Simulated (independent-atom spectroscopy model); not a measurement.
**X-ray reflectivity of W / Hf / Ga₂O₃ / ZnSe / Si**

Calculated: specular X-ray reflectivity by Parratt recursion with Névot-Croce roughness and Henke factors; no beam divergence or background; θ is the grazing angle of incidence, not 2θ. Photon energy 8047.8 eV; layers from the top.

```
layer  density (g/cm³)  thickness (nm)  roughness of its top (nm)
    W            17.09            45.8                       0.79
   Hf            12.27            2.62                       0.73
Ga₂O₃             5.65            29.7                       0.61
 ZnSe                5            1.65                       0.55
   Si             2.33       substrate                       0.53
```

(θ (°), log₁₀ R): (0.060, -0.01), (0.070, -0.01), (0.080, -0.01), (0.090, -0.01), (0.100, -0.02), (0.110, -0.02), (0.120, -0.02), (0.130, -0.02), (0.140, -0.02), (0.150, -0.02), (0.160, -0.03), (0.170, -0.03), (0.180, -0.03), (0.190, -0.03), (0.200, -0.03), (0.210, -0.03), (0.220, -0.04), (0.230, -0.04), (0.240, -0.04), (0.250, -0.04), (0.260, -0.05), (0.270, -0.05), (0.280, -0.05), (0.290, -0.05), (0.300, -0.06), (0.310, -0.06), (0.320, -0.06), (0.330, -0.06), (0.340, -0.07), (0.350, -0.07), (0.360, -0.08), (0.370, -0.08), (0.380, -0.08), (0.390, -0.09), (0.400, -0.09), (0.410, -0.10), (0.420, -0.11), (0.430, -0.11), (0.440, -0.12), (0.450, -0.13), (0.460, -0.15), (0.470, -0.16), (0.480, -0.18), (0.490, -0.21), (0.500, -0.25), (0.510, -0.30), (0.520, -0.38), (0.530, -0.48), (0.540, -0.58), (0.550, -0.69), (0.560, -0.76), (0.570, -0.83), (0.580, -0.92), (0.590, -1.02), (0.600, -1.07), (0.610, -1.08), (0.620, -1.13), (0.630, -1.26), (0.640, -1.37), (0.650, -1.37)

The reflectivity stays below one half from 0.51° on. Away from its ends the grid shows no minima deeper than 0.02 in log₁₀ R, and log₁₀ R is -1.4 at 0.65°.
